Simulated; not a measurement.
# CsH6 and its competing phases

The calculation used DFT PBE, scalar-relativistic, plane waves, PAW. Settings: cutoff 420 eV, Γ-centred meshes spaced at most about 0.3 Å⁻¹, and about 0.25 Å⁻¹ or finer for metals (2π included), Gaussian smearing. No spin polarisation.

The zero of energy is the elements' standard structures at the same level (H₂ as a molecule); no fitted shifts are applied.

Temperature and zero-point effects are left out. With hydrogen, zero-point motion can shift formation energies by some tens of meV/atom.

The competitors are the elements and 1 reference phase of this chemical system (from databases or known types: CsH), relaxed at the same level; other known phases may be missing.

The candidate was reached from: MoCl6 type (P-31m), changed on relaxing.

```
Cs H
1.0
     5.58899    0.00000    0.00000
    -2.79449    4.84020    0.00000
     0.00000    0.00000    6.64011
Cs H
1 6
Direct
  0.00000 0.00000 0.50000
  0.50000 0.50000 0.05726
  0.00000 0.50000 0.05726
  0.50000 0.00000 0.05726
  0.00000 0.50000 0.94274
  0.50000 0.00000 0.94274
  0.50000 0.50000 0.94274
```

Question: Is it stable, and against what?

Answer: Not stable. Its formation energy is 0.018 eV/atom. The lowest competing mixture at this composition is this:

```tsv
phase	space group	source	share of atoms	ΔE_f (eV/atom)
H₂ gas	-	element	0.7143	0.000
CsH	Fm-3m (No. 225)	textbook type	0.2857	-0.161
```

The mixture lies at -0.046 eV/atom, and the candidate lies 64 meV/atom above it. The candidate matches no cell in the subsets of the Crystallography Open Database and the Materials Project at hand. Checks: imaginary modes on a 2×2×1 q mesh (to 79i cm⁻¹). So it is a saddle point, neither stable nor metastable. It holds H–H pairs as short as in free H₂ molecules (shortest 0.76 Å).
